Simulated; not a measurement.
Sn$_{2}$Au (cubic Laves (MgCu2 type), space group No. 227), DFT-PBEsol with PAW potentials, all energies at zero smearing, with the estimated change up to a 700 eV cutoff added, with one set of potentials and settings (totals compare only within such a set). Cell of 6 atoms (4 Sn, 2 Au): -49814.392 eV.

| element | reference phase | E (eV/atom) |
|---|---|---|
| Sn | I4_1/amd, 2 atoms in the cell | -5949.8528 |
| Au | Fm-3m, 1 atoms in the cell | -13008.8416 |

Formation energy per atom, worked out: (-49814.392 − 4×(-5949.8528) − 2×(-13008.8416))/6 = 0.450 eV/atom (43 kJ per mol of atoms), at 0 K, without zero-point energy or fitted corrections.

Space group Fd-3m (cubic Laves (MgCu2 type)). A made-up cell: these elements were put on the sites of a structure type; neither database checked (COD, Materials Project) lists it. COD files the formula under space group No. 61. Its standing as an ambient phase is unchecked. The PBEsol relaxation kept the symmetry of its start. At this level the phase is dynamically unstable (imaginary phonons). The references are the lowest solids computed at this level, not always the standard phases. Scalar-relativistic: spin–orbit coupling is off unless named, which matters more the heavier the elements.

Potentials: the earlier of the program's two PAW sets. The files were generated under PBE; for other functionals the program regenerates the frozen cores, and for LDA and PBEsol the local potential too.
